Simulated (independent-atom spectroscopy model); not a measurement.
**Electron backscattering and penetration of Pr₂FeGe₄**

Material: Pr₂FeGe₄, density 6.891 g/cm³ (from a DFT-relaxed cell). Monte Carlo simulation with 6000 electron tracks, free-atom Dirac elastic cross sections and the Joy-Luo stopping power; no straggling, secondaries or channelling.

Input settings:

```yaml
task: "sem"
elements: ["Pr", "Fe", "Ge"]
counts: [2, 1, 4]
density: 6.891   # g/cm^3
beam_energy: [3, 5, 15]   # keV
tilt: 70   # deg
```

Beam tilt 70° from the normal.

```
beam (keV)  backscatter coefficient  mean exit energy / beam energy  depth holding 99 % of tracks (nm)  median deposition depth (nm)  radius holding 90 % of exits (nm)
         3                     0.60                            0.79                                 63                            13                                 39
         5                     0.61                            0.80                                130                            30                                 82
        15                     0.63                            0.83                                750                           190                                440
```

Run: 0.62 s of CPU time on 1 thread of Intel(R) Xeon(R) Processor @ 2.60GHz (shared host), peak memory 0.87 GiB.
